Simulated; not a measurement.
## A decomposition energy, worked out: Hf3Si2N

Computed with an electronic-structure code, DFT PBE, scalar-relativistic, plane waves, PAW. All cells share a 420 eV cutoff and Γ-centred k meshes spaced at most about 0.3 Å⁻¹ (about 0.25 or finer for metals, 2π included). No spin polarisation.

The zero of energy is the elements' standard structures at the same level (N₂ as a molecule); no fitted shifts are applied.

These are static total energies at zero pressure. Spin–orbit coupling, which can matter for Hf, is left out.

A trial structure of Hf3Si2N (reached from: MnAl2Cr3 type (P4mm); relaxed: space group P4mm (No. 99), a = 3.127 Å, c = 10.589 Å) has a formation energy of -0.497 eV/atom. At its composition the lowest mixture among the elements and 14 reference phases computed alike (others may be missing) consists of these:

| phase | source | ΔE_f (eV/atom) |
| --- | --- | --- |
| HfN (Fm-3m) | textbook type | -1.657 |
| HfSi (Pnma) | Materials Project | -0.813 |

Question: Write the balanced decomposition and find its energy per atom, per formula unit and per mole of formula units.

Answer: Balancing Hf, Si and N gives Hf3Si2N → HfN + 2 HfSi. The left side holds 6 atoms, and the products take 2/6 (HfN) and 4/6 (HfSi) of them. The mixture therefore lies at 2/6 × (-1.657) + 4/6 × (-0.813) = -1.094 eV/atom. The reaction energy is -1.094 − (-0.497) = -0.597 eV/atom. Times 6 atoms that is -3.582 eV per Hf3Si2N, and times 96.485 it is -346 kJ per mole of Hf3Si2N. Decomposition is downhill, so the trial structure is unstable against this mixture.
